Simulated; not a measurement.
**PbSe with Cs replacing Pb: do the settings matter for the field gradients?**

This input was run with an electronic-structure code:

```yaml
crystal:
  lattice:
    - [0.0, 9.18195, 9.18195]
    - [9.18195, 0.0, 9.18195]
    - [9.18195, 9.18195, 0.0]
  atoms:
    - { symbol: Cs, position: [0.0, 0.0, 0.0] }
    - { symbol: Pb, position: [0.0, 0.0, 0.3333333333] }
    - { symbol: Pb, position: [0.0, 0.0, 0.6666666667] }
    - { symbol: Pb, position: [0.0, 0.3333333333, 0.0] }
    - { symbol: Pb, position: [0.0, 0.3333333333, 0.3333333333] }
    - { symbol: Pb, position: [0.0, 0.3333333333, 0.6666666667] }
    - { symbol: Pb, position: [0.0, 0.6666666667, 0.0] }
    - { symbol: Pb, position: [0.0, 0.6666666667, 0.3333333333] }
    - { symbol: Pb, position: [0.0, 0.6666666667, 0.6666666667] }
    - { symbol: Pb, position: [0.3333333333, 0.0, 0.0] }
    - { symbol: Pb, position: [0.3333333333, 0.0, 0.3333333333] }
    - { symbol: Pb, position: [0.3333333333, 0.0, 0.6666666667] }
    - { symbol: Pb, position: [0.3333333333, 0.3333333333, 0.0] }
    - { symbol: Pb, position: [0.3333333333, 0.3333333333, 0.3333333333] }
    - { symbol: Pb, position: [0.3333333333, 0.3333333333, 0.6666666667] }
    - { symbol: Pb, position: [0.3333333333, 0.6666666667, 0.0] }
    - { symbol: Pb, position: [0.3333333333, 0.6666666667, 0.3333333333] }
    - { symbol: Pb, position: [0.3333333333, 0.6666666667, 0.6666666667] }
    - { symbol: Pb, position: [0.6666666667, 0.0, 0.0] }
    - { symbol: Pb, position: [0.6666666667, 0.0, 0.3333333333] }
    - { symbol: Pb, position: [0.6666666667, 0.0, 0.6666666667] }
    - { symbol: Pb, position: [0.6666666667, 0.3333333333, 0.0] }
    - { symbol: Pb, position: [0.6666666667, 0.3333333333, 0.3333333333] }
    - { symbol: Pb, position: [0.6666666667, 0.3333333333, 0.6666666667] }
    - { symbol: Pb, position: [0.6666666667, 0.6666666667, 0.0] }
    - { symbol: Pb, position: [0.6666666667, 0.6666666667, 0.3333333333] }
    - { symbol: Pb, position: [0.6666666667, 0.6666666667, 0.6666666667] }
    - { symbol: Se, position: [0.1666666667, 0.1666666667, 0.1666666667] }
    - { symbol: Se, position: [0.1666666667, 0.1666666667, 0.5] }
    - { symbol: Se, position: [0.1666666667, 0.1666666667, 0.8333333333] }
    - { symbol: Se, position: [0.1666666667, 0.5, 0.1666666667] }
    - { symbol: Se, position: [0.1666666667, 0.5, 0.5] }
    - { symbol: Se, position: [0.1666666667, 0.5, 0.8333333333] }
    - { symbol: Se, position: [0.1666666667, 0.8333333333, 0.1666666667] }
    - { symbol: Se, position: [0.1666666667, 0.8333333333, 0.5] }
    - { symbol: Se, position: [0.1666666667, 0.8333333333, 0.8333333333] }
    - { symbol: Se, position: [0.5, 0.1666666667, 0.1666666667] }
    - { symbol: Se, position: [0.5, 0.1666666667, 0.5] }
    - { symbol: Se, position: [0.5, 0.1666666667, 0.8333333333] }
    - { symbol: Se, position: [0.5, 0.5, 0.1666666667] }
    - { symbol: Se, position: [0.5, 0.5, 0.5] }
    - { symbol: Se, position: [0.5, 0.5, 0.8333333333] }
    - { symbol: Se, position: [0.5, 0.8333333333, 0.1666666667] }
    - { symbol: Se, position: [0.5, 0.8333333333, 0.5] }
    - { symbol: Se, position: [0.5, 0.8333333333, 0.8333333333] }
    - { symbol: Se, position: [0.8333333333, 0.1666666667, 0.1666666667] }
    - { symbol: Se, position: [0.8333333333, 0.1666666667, 0.5] }
    - { symbol: Se, position: [0.8333333333, 0.1666666667, 0.8333333333] }
    - { symbol: Se, position: [0.8333333333, 0.5, 0.1666666667] }
    - { symbol: Se, position: [0.8333333333, 0.5, 0.5] }
    - { symbol: Se, position: [0.8333333333, 0.5, 0.8333333333] }
    - { symbol: Se, position: [0.8333333333, 0.8333333333, 0.1666666667] }
    - { symbol: Se, position: [0.8333333333, 0.8333333333, 0.5] }
    - { symbol: Se, position: [0.8333333333, 0.8333333333, 0.8333333333] }
total_charge: -1
kpoints:
  mp_grid: { grid: [2, 2, 2], shift: [0.5, 0.5, 0.5] }
scf:
  occupations: { method: fermi_dirac, width: 0.01 }
hamiltonian:
  xc: r2scan
  pseudopotentials: { kind: paw }
output:
  forces: true
  stress: true
  populations: true
  efg:
    quadrupole_moments_barn: { Cs: -0.00343 }
    contact_densities: true
```

It converged. Of its output the block on the nuclei alone is shown, without the SCF iterations, energies, forces and stress (one atom of each set):

```
--- PAW observables at the nuclei: V_zz in 10²¹ V/m², potentials from the cell's mean, atoms counted from 1 ---
  atom   1  Cs V_zz =    +0.167596   η = 0.0000   by run symmetry: allowed   C_q = -0.0139 MHz
            electrostatic potential = -9379.074594 V   contact ρ = 1899512.871190 e/Å³
  atom   2  Pb V_zz =    +2.601870   η = 0.2313   by run symmetry: allowed
            electrostatic potential = -17478.906216 V   contact ρ = 16525698.323771 e/Å³
  atom   5  Pb V_zz =    -0.888666   η = 0.1217   by run symmetry: allowed
            electrostatic potential = -17478.848938 V   contact ρ = 16525700.454069 e/Å³
  atom   6  Pb V_zz =    +2.608517   η = 0.3034   by run symmetry: allowed
            electrostatic potential = -17478.906581 V   contact ρ = 16525698.445492 e/Å³
  atom  14  Pb V_zz =    -0.966887   η = 0.0000   by run symmetry: allowed
            electrostatic potential = -17478.849228 V   contact ρ = 16525700.360476 e/Å³
  atom  15  Pb V_zz =    -8.218271   η = 0.0887   by run symmetry: allowed
            electrostatic potential = -17479.051423 V   contact ρ = 16525706.804913 e/Å³
  atom  28  Se V_zz =    -0.035331   η = 0.0000   by run symmetry: allowed
            electrostatic potential = -4713.287514 V   contact ρ = 262660.290555 e/Å³
  atom  29  Se V_zz =    +0.018603   η = 0.5042   by run symmetry: allowed
            electrostatic potential = -4713.287441 V   contact ρ = 262660.292094 e/Å³
  atom  30  Se V_zz =   -10.936834   η = 0.0051   by run symmetry: allowed
            electrostatic potential = -4713.620681 V   contact ρ = 262661.046585 e/Å³
  atom  32  Se V_zz =    +0.984123   η = 0.1523   by run symmetry: allowed
            electrostatic potential = -4713.340848 V   contact ρ = 262660.363127 e/Å³
  atom  33  Se V_zz =    +0.968031   η = 0.1572   by run symmetry: allowed
            electrostatic potential = -4713.339373 V   contact ρ = 262660.341212 e/Å³
  atom  41  Se V_zz =    +0.150980   η = 0.0000   by run symmetry: allowed
            electrostatic potential = -4713.586211 V   contact ρ = 262661.606262 e/Å³
```

Task: Can these gradients be trusted, and how do they compare with a run on standard settings?

Result: As results of these settings, within the limits told below. Against the standard input the change is `kpoints.mp_grid.shift`: not typed → [0.5, 0.5, 0.5]; `hamiltonian.xc`: pbe → r2scan. A site carries the number of its first atom; V_zz in 10²¹ V/m².

```json
{"site": "Cs", "V_zz standard": "0.00", "η standard": "–", "V_zz here": "0.17", "η here": "0.00"}
{"site": "Pb2", "V_zz standard": "2.01", "η standard": "0.05", "V_zz here": "2.60", "η here": "0.23"}
{"site": "Pb6", "V_zz standard": "2.01", "η standard": "0.05", "V_zz here": "2.61", "η here": "0.30"}
{"site": "Pb5", "V_zz standard": "-0.068", "η standard": "0.00", "V_zz here": "-0.89", "η here": "0.12"}
{"site": "Pb14", "V_zz standard": "-0.068", "η standard": "0.00", "V_zz here": "-0.97", "η here": "0.00"}
{"site": "Pb15", "V_zz standard": "-7.34", "η standard": "0.00", "V_zz here": "-8.22", "η here": "0.09"}
{"site": "Se28", "V_zz standard": "<0.005", "η standard": "–", "V_zz here": "-0.035", "η here": "0.00"}
{"site": "Se30", "V_zz standard": "-11.17", "η standard": "0.00", "V_zz here": "-10.94", "η here": "0.01"}
{"site": "Se32", "V_zz standard": "0.94", "η standard": "0.37", "V_zz here": "0.98", "η here": "0.15"}
{"site": "Se33", "V_zz standard": "0.94", "η standard": "0.37", "V_zz here": "0.97", "η here": "0.16"}
{"site": "Se41", "V_zz standard": "0.00", "η standard": "–", "V_zz here": "0.15", "η here": "0.00"}
```

The largest change of V_zz along a kept axis is on Pb14, from -0.068 to -0.97. In per cent, |V_zz| changes by +12 to +30 on Pb, -2 to +4 on Se (all sites that start above 0.5). Where |V_zz| stays above 0.1 and the axes keep their order, η moves most on Pb6, from 0.05 to 0.30. On Pb5 the largest principal value lies along another axis in the second run, so the two V_zz can't be compared directly. Sites with |V_zz| of 0.02 or less aren't listed. The cutoff that the program takes moves with it, from 420 to 500 eV. Symmetry makes η zero on Pb5, Pb15; the changed mesh lacks the crystal's symmetry, and the η that it gives there is an artefact. SCF iterations: 8 and 8. New warnings: symmetry narrowed by mesh.

On the reference run: The defect repeats with the cell of 54 atoms, so it feels its images: sites between two images don't show the values beside a lone defect, and zeros or small values of η there can come from the images' arrangement. A uniform background compensates the cell's charge. Spin–orbit coupling is left out, which by the program's warning shifts gradients at and beside heavy atoms such as Pb by some per cent, and by up to a factor of two. With a gap of 0.5 eV on this mesh, small gradients can still move by 0.1 × 10²¹ V/m² or more as the k-mesh gets denser. The neighbours have not yet relaxed around the defect (largest force 1.2 eV/Å), so a real crystal will differ.

Run times: of two timed runs behind this (inputs of 54 atoms), the shorter took 2 min of wall time and the longer 2.3 min, on 4 threads of Arm Neoverse V1. Launch command: `dft run input.yaml --threads 4 --pin off --max-ram 10240MiB --backend cpu --events-out ev --progress --plain --runs-dir out`. The hosts were shared, so the times are rough. The program was a development build.
